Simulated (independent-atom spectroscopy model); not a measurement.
# X-ray reflectivity of Al₂O₃ / GaAs

Model calculation of the specular X-ray reflectivity by Parratt recursion with Névot-Croce roughness and Henke factors; no beam divergence or background; θ is the grazing angle of incidence, not 2θ. Photon energy 8047.8 eV; layers from the top.

| layer | density (g/cm³) | thickness (nm) | roughness of its top (nm) |
| --- | --- | --- | --- |
| Al₂O₃ | 3.93 | 16.2 | 0.42 |
| GaAs | 5.32 | substrate | 0.88 |

(θ (°), log₁₀ R): (0.100, 0.00), (0.150, -0.01), (0.200, -0.01), (0.250, -0.02), (0.300, -0.13), (0.350, -1.17), (0.400, -1.33), (0.450, -1.78), (0.500, -2.22), (0.550, -2.28), (0.600, -2.31), (0.650, -2.50), (0.700, -2.80), (0.750, -3.02), (0.800, -3.04), (0.850, -3.06), (0.900, -3.19), (0.950, -3.41), (1.000, -3.58), (1.050, -3.62), (1.100, -3.64), (1.150, -3.73), (1.200, -3.88), (1.250, -4.04), (1.300, -4.10), (1.350, -4.13), (1.400, -4.19), (1.450, -4.31), (1.500, -4.44), (1.550, -4.52), (1.600, -4.57), (1.650, -4.62), (1.700, -4.71), (1.750, -4.81), (1.800, -4.90), (1.850, -4.97), (1.900, -5.02), (1.950, -5.10), (2.000, -5.18), (2.050, -5.27), (2.100, -5.34), (2.150, -5.41), (2.200, -5.47), (2.250, -5.55), (2.300, -5.63), (2.350, -5.71), (2.400, -5.78), (2.450, -5.85), (2.500, -5.92), (2.550, -6.00)

The reflectivity stays below one half from 0.35° on. Away from its ends the grid shows no minima deeper than 0.02 in log₁₀ R, and log₁₀ R is -6.0 at 2.55°.
